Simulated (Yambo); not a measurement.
BSE-type run in Yambo on CsICl2 (space group R-3m, No. 166), at zero momentum.

Quantum ESPRESSO step (PBEsol, PseudoDojo standard norm-conserving files, scalar-relativistic):
```
&CONTROL
  calculation = 'nscf'
  pseudo_dir = './pseudo'
  outdir = './out'
/
&SYSTEM
  ibrav = 0
  nat = 4
  ntyp = 3
  ecutwfc = 70.0
  ecutrho = 280.0
  occupations = 'fixed'
  force_symmorphic = .true.
  nbnd = 73
/
&ELECTRONS
  conv_thr = 4e-09
  diago_full_acc = .true.
  diago_thr_init = 1e-08
/
ATOMIC_SPECIES
Cl 35.4500 Cl.upf
I 126.9045 I.upf
Cs 132.9055 Cs.upf
CELL_PARAMETERS angstrom
  3.105687189893   1.793069335103   4.101974893000
 -3.105687189893   1.793069335103   4.101974893000
 -0.000000000000  -3.586138670207   4.101974893000
ATOMIC_POSITIONS crystal
Cl   0.706319174200   0.706319174200   0.706319174200
Cl   0.293680825800   0.293680825800   0.293680825800
I   0.500000000000   0.500000000000   0.500000000000
Cs   0.000000000000  -0.000000000000   0.000000000000
K_POINTS automatic
4 4 4 0 0 0
```

Yambo input:
```
rim_cut
optics
bse
bss
dipoles
em1s
RandQpts= 1000000
RandGvec= 1 Ry
FFTGvecs= 40 Ry
Chimod= "HARTREE"
BSKmod= "SEX"
BSEmod= "resonant"
BSSmod= "hs"
BSENGexx= 15 Ry
BSENGBlk= 4 Ry
% BSEQptR
 1 | 1 |
%
% BSEBands
 8 | 28 |
%
% BEnRange
 0.0 | 10.1 | eV
%
% BDmRange
 0.15 | 0.15 | eV
%
BEnSteps= 202
% BLongDir
 1.0 | 0.0 | 0.0 |
%
BSHayTrs= -0.02
BSSNEig= 24
WRbsWF
% BndsRnXs
 1 | 68 |
%
NGsBlkXs= 4 Ry
% LongDrXs
 1.0 | 1.0 | 1.0 |
%
```

From the report:

The dimension is k points × valence × conduction bands = 64 × 8 × 13 = 6656.
```
  [SLEPC] Approach                          : Krylov-Schur
  [SLEPC] Number of requested eigenvalues   :  24
  [SLEPC] Number of eigenvalues        [NEV]:  24
   [K] Dimension                                    :   6656
   [K] Bands                                        :   8  28
   [K] Exchange res                                 : yes
   [K] Correlation res                              : yes
   [K] W interaction is bare                        : no
   [K] RL vectors exchange                          :   921
   [K] RL vectors correlation                       :  143
   [W] Matrix size                                  :  143
   [W] Bands                                        :    1   68
   [W] Coulomb Cutoff                               : none
   [W] Hxc Kernel                                   : HARTREE
```
Lowest eigenvalues (eV; in brackets the number of states within 2 meV): 0.76 (2), 1.83 (1), 1.84 (1), 1.87 (1), 1.87 (2), 1.88 (2). They depend on the mesh, which isn't converged; without a scissor they sit on the DFT energy scale.

Spin-orbit coupling is not included.

Geometry relaxed with PBEsol.
